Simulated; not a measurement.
A starting guess for AgC$_{6}$:

```
CELL_PARAMETERS angstrom
      4.27817     0.00000     0.00000
     -2.13908     3.70500     0.00000
      0.00000     0.00000     4.27610
ATOMIC_POSITIONS crystal
  C  0.33333 0.33333 0.00000
  C  0.66667 0.00000 0.00000
  C  0.00000 0.66667 0.00000
  C  0.33333 0.00000 0.00000
  C  0.66667 0.66667 0.00000
  C  0.00000 0.33333 0.00000
  Ag 0.00000 0.00000 0.50000
```

What pressure and largest force component does r²SCAN+D4 (plane waves, PAW) find here?

8.6 GPa and 0.85 eV/Å.

Cell and atoms are relaxed under the start's symmetry. What changes?

The volume grows by 35.9 % and the energy changes by -136 meV/atom; space group P6/mmm. Structure at the end of this first relaxation, on a coarse k-mesh:
```
CELL_PARAMETERS angstrom
      4.23642     0.00000     0.00000
     -2.11821     3.66884     0.00000
      0.00000     0.00000     5.92706
ATOMIC_POSITIONS crystal
  C  0.33348 0.33348 0.00000
  C  0.66652 0.00000 0.00000
  C  0.00000 0.66652 0.00000
  C  0.33348 0.00000 0.00000
  C  0.66652 0.66652 0.00000
  C  0.00000 0.33348 0.00000
  Ag 0.00000 0.00000 0.50000
```

The cell is a constructed one: a structure type filled with these elements; neither database checked (COD, Materials Project) lists it. Whether it is the stable phase at ambient conditions was not checked. Symmetry was held in the r²SCAN+D4 relaxation; whether a distortion lowers the energy is not shown. No spin polarisation was allowed.

Potentials: the later of the program's two PAW sets.
